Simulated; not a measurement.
The relaxed structure here is a generated cell of InP: the first start was made by placing the elements on the sites of a structure type, and the end was not matched to a known phase here, so it may be hypothetical. Known forms of InP include space group No. 216.

The end point of a relaxation of InP. Space group P6₃/mmc (No. 194), NiAs type. These are r2SCAN (plane waves to 500 eV, PAW, scalar-relativistic) values and carry that method's errors.

```cif
data_In2P2
_chemical_formula_sum 'In2 P2'
_space_group_name_H-M_alt 'P 1'
_space_group_IT_number 1
_cell_length_a 3.85534
_cell_length_b 3.85534
_cell_length_c 6.54764
_cell_angle_alpha 90.000
_cell_angle_beta 90.000
_cell_angle_gamma 119.989
loop_
_space_group_symop_operation_xyz
  'x, y, z'
loop_
_atom_site_label
_atom_site_type_symbol
_atom_site_fract_x
_atom_site_fract_y
_atom_site_fract_z
_atom_site_occupancy
In1 In 0.50000 0.50000 0.50000 1
In2 In 0.50000 0.50000 0.00000 1
P1 P 0.83334 0.16666 0.75000 1
P2 P 0.16666 0.83334 0.25000 1
```

| Item | Value |
|---|---|
| Volume per atom | 21.07 Å³ |
| Band gap | no gap (metallic) |
| Density of states at the Fermi level | about 0.30 states/eV/atom (0.05 eV Fermi–Dirac broadening, 14×14×7 k-mesh) |
| Shortest distances | In–P 2.76 Å; In–In 3.27 Å |
| k-mesh | 14×14×7 |

No spin polarisation in the result.

The run could not lose the symmetry of its start; a randomly shaken copy of 8 atoms returns to this structure.
